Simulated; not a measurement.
hypothetical ZnS (space group Pnma)

```yaml
crystal:
  lattice:
    - [7.18520, 0.00000, 0.00000]
    - [0.00000, 3.93613, 0.00000]
    - [0.00000, 0.00000, 6.58113]
  atoms:
    - { symbol: Zn, position: [0.65970, 0.75000, 0.90633] }
    - { symbol: Zn, position: [0.84030, 0.25000, 0.40633] }
    - { symbol: Zn, position: [0.34030, 0.25000, 0.09367] }
    - { symbol: Zn, position: [0.15970, 0.75000, 0.59367] }
    - { symbol: S, position: [0.31989, 0.75000, 0.89678] }
    - { symbol: S, position: [0.18011, 0.25000, 0.39678] }
    - { symbol: S, position: [0.68011, 0.25000, 0.10322] }
    - { symbol: S, position: [0.81989, 0.75000, 0.60322] }
```

The slice is a (100) plane (indices of the conventional cell) through the point (0.660, 0.750, 0.906) (fractional), spanned by u = [010] and v = [001] in vectors of this cell: u (3.94 Å) and v (6.58 Å, at 90° to u). It covers one period; positions are fractions (u, v).

Method: PBE (plane waves to 420 eV, PAW, scalar-relativistic). k mesh 5×8×5. Inside the PAW spheres the values are not all-electron values, and peaks at nuclei hang on which shells count as valence. ZnS was placed on the given prototype; in this space group it isn't among the measured cells at hand, so it is a hypothetical phase, unless it forms under other conditions; the measured ambient cells at hand have space group No. 186 or 216. ZnS was relaxed with its symmetry unable to fall.

### Question
Sketch the electron localisation function (ELF) on this plane as a map.

### Answer
```
|xxx.:.::----::.:.xx|
|xx .:..........:. x|
| ..:...      ...:..|
|..:....      ....:.|
|:::::..      ..::::|
|===--:.      .:--==|
|#**+=:.      .:=+**|
|%%#*+-:      :-+*#%|
|%%%#*=:.    .:=*#%%|
|%%%#*=-.    .-=*#%%|
|%%%#*=-.    .-=*#%%|
|%%##*=:......:=*##%|
|###*=-:......:-=*##|
|**+=-:........:-=+*|
|==-:............:-=|
|::................:|
|      ........     |
|     ..::::::..    |
|    .:-=++++=-:.   |
|    :-+##%%##+-:   |
|   .-*#%@@@@%#*-.  |
|  .-+#%@@@@@@%#+-. |
|  .=*%@@%%%%@@%*=. |
| .:+#%@%xxxx%@%#+:.|
|..:+%@@#xxxx#@@%+:.|
|..:+%@@%xxxx%@@%+:.|
|..:-#@@@xxxx@@@#-:.|
|...:+%@@%**%@@%+:..|
| ..:-*@@@%%@@@*-:..|
|xx .:-#@@@@@@#-:. x|
|xxx..:=#%%%%#=:..xx|
|xxx ..:=+**+=:.. xx|
```
Scale: ten equal steps from 0.01 (start of ' ') to 0.88 (end of '@'), in the order ' .:-=+*#%@'. Values: electron localisation function (ELF). The map has 19 points along u (one character each, u = 0 at the left) and 32 along v (v = 0 in the bottom row). Points within 0.5 Å of a nucleus are blanked (x), as the pseudised field means little there.
